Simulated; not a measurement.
Input file:

```yaml
crystal:
  lattice:
    - [3.4258604878, 0.0, 0.0]
    - [0.0, 3.4258604878, 0.0]
    - [0.0, 0.0, 4.8613400658]
  atoms:
    - { symbol: Ca, position: [0.0, 0.0, 0.0] }
    - { symbol: Pb, position: [0.5, 0.5, 0.5] }
basis:
  ecutwfc: 420
kpoints:
  mp_grid: { grid: [12, 12, 10] }
hamiltonian:
  xc: pbesol
scf:
  occupations: { method: gaussian, width: 0.1 }
output:
  forces: true
  stress: true
  eigenvalues: true
```

Launched with
```bash
dft run input.yaml --threads 1 --pin off --max-ram 1331MiB --backend cpu --events-out ev --progress --plain --runs-dir out
```

Method: DFT PBEsol, scalar-relativistic, plane waves, PAW.

Abridged output:

```
Pseudopotentials: kind: paw
Pseudopotential: Ca, paw, valence charge 10, recommended cutoff 420 eV (normal)
Pseudopotential: Pb, paw, valence charge 14, recommended cutoff 420 eV (normal)
Functional definition: PBEsol
Crystal: 2 atoms, lattice volume = 57.055 Å³
Basis set: ecut = 420 eV, 1093 PW (Γ), exchange–correlation on 48×48×72 points (8 copies of the dense FFT grid, shifted against one another)
Bands: 16, of which v1, the nominal top of the filled ones, is band 12 counted from 1 (11 counted from 0)
Symmetry: 16 space group operations
Space group: P4/mmm (ITA 123), of the structure as read, at distance tolerance 3.8e-5 Å
k-points: 168 of 1440
Initial density: superposition of atomic densities (neutral atoms: chi_scale 0, normalization atom), corrected by the library's trained network
Initial wavefunctions: pseudopotential atomic-orbital guess
Functional: x = pbesol(κ = 0.804, μ = 0.12345679), c = pbesol(β = 0.046)
SCF iter   1: F=—  HF=-13549.776760 eV  |F-HF|=—  |Δ(HF+E_count)|=         —  Δρ=3.16e-3  dr2=8.77e-3  ethr=1.77e-3  ⟨swp⟩=7.7  Hψ=17176  notcnv=0
SCF iter   2: F=—  HF=-13549.775533 eV  |F-HF|=—  |Δ(HF+E_count)|=   1.23e-3  Δρ=1.58e-3  dr2=2.36e-3  ethr=3.65e-5  ⟨swp⟩=1.2  Hψ=4127  notcnv=0  defer=1
SCF iter   3: F=—  HF=-13549.774906 eV  |F-HF|=—  |Δ(HF+E_count)|=   6.28e-4  Δρ=3.70e-4  dr2=2.08e-4  ethr=9.82e-6  ⟨swp⟩=2.8  Hψ=4690  notcnv=0  defer=1
SCF iter   4: F=—  HF=-13549.774854 eV  |F-HF|=—  |Δ(HF+E_count)|=   5.20e-5  Δρ=1.01e-4  dr2=1.08e-5  ethr=8.67e-7  ⟨swp⟩=2.0  Hψ=3086  notcnv=0  defer=1
SCF iter   5: F=—  HF=-13549.774854 eV  |F-HF|=—  |Δ(HF+E_count)|=   6.60e-7  Δρ=3.50e-5  dr2=9.25e-7  ethr=4.52e-8  ⟨swp⟩=2.0  Hψ=3134  notcnv=0  defer=1
SCF iter   6: F=-13549.774854 eV  HF=-13549.774854 eV  |F-HF|=2.56e-8  |Δ(HF+E_count)|=   4.40e-8  Δρ=8.83e-6  dr2=6.99e-8  ethr=4.17e-10  ⟨swp⟩=6.7  Hψ=13667  notcnv=0
SCF 1 converged in 6 iterations: F = -13549.774854 eV  dr2 = 6.99e-8
SCF converged after 6 iterations
Free energy (F): -13549.774854 eV
Harris-Foulkes:  -13549.774854 eV  (|F-HF|=2.56e-8)
Internal energy: -13549.772341 eV  (E = F + TS)
E sigma→0 (E₀):  -13549.773597 eV
Entropy (-TS):   -0.002513 eV (-1.257 meV/atom)
Fermi energy:    9.906823 eV
--- Per-component energies (eV) ---
  E_band       = -171.547221
  E_kinetic    = 569.912747
  E_local      = -1749.292860  (includes V_loc(G=0)·N_el)
  E_nonlocal   = 416.210906
  E_hartree    = 649.896187
  E_xc         = -354.788504
  E_vxc        = -303.255916  (∫ρ·V_xc dr)
  E_paw        = -11095.150210  (= ΣΔE_a)
  E_vpaw       = -404.919210  (= ΣTr[D̂ρ^β])
  E_aug_tail   = 0.000041  (compensation charges beyond the density's cutoff)
  E_ewald      = -1986.741559
  E_core_change = 0.180911  (= ΣΔE_core)
  E_smearing   = -0.002513  (= −TS)
--- Forces (eV/Å), atoms counted from 1 ---
  atom   1  Ca     0.00000000     0.00000000     0.00000000
  atom   2  Pb     0.00000000     0.00000000     0.00000000
--- Stress (GPa, compression-positive) ---
        1.683173       0.000000       0.000000
        0.000000       1.683173       0.000000
        0.000000       0.000000      -3.750061
  P = ⅓ Tr σ = -0.1279 GPa (-1.279 kbar)
--- Band table (eV; the first three rows and the last of 168) ---
  k-point 0: bands = ["-31.5976", "-12.6694", "-12.5949", "-12.5949", "-6.9610", "-6.7588", "-6.6396", "-6.6396", "-6.6213", "-0.4271", "8.4781", "9.1666", "10.8751", "13.6805", "13.6805", "13.8173"]
  k-point 1: bands = ["-31.5976", "-12.6712", "-12.5950", "-12.5950", "-6.9609", "-6.7575", "-6.6392", "-6.6392", "-6.6212", "-0.3874", "7.7274", "9.9156", "10.8768", "13.2354", "13.2354", "14.0026"]
  k-point 2: bands = ["-31.5975", "-12.6758", "-12.5953", "-12.5953", "-6.9606", "-6.7542", "-6.6382", "-6.6382", "-6.6212", "-0.2787", "6.8131", "10.7899", "10.8813", "12.8155", "12.8155", "14.4685"]
  k-point 167: bands = ["-31.5457", "-12.8422", "-12.8422", "-12.6119", "-6.8445", "-6.7385", "-6.7385", "-6.5630", "-6.4767", "3.6645", "7.6708", "7.6708", "8.1557", "13.2140", "13.2433", "13.4044"]
```

Self-consistency was reached.

Spin–orbit coupling is left out, which can shift energies with elements as heavy as these.

The PBEsol single point behind this (2 atoms in its input) took 14 s of wall time on one thread (processor not recorded). The program was a development build.
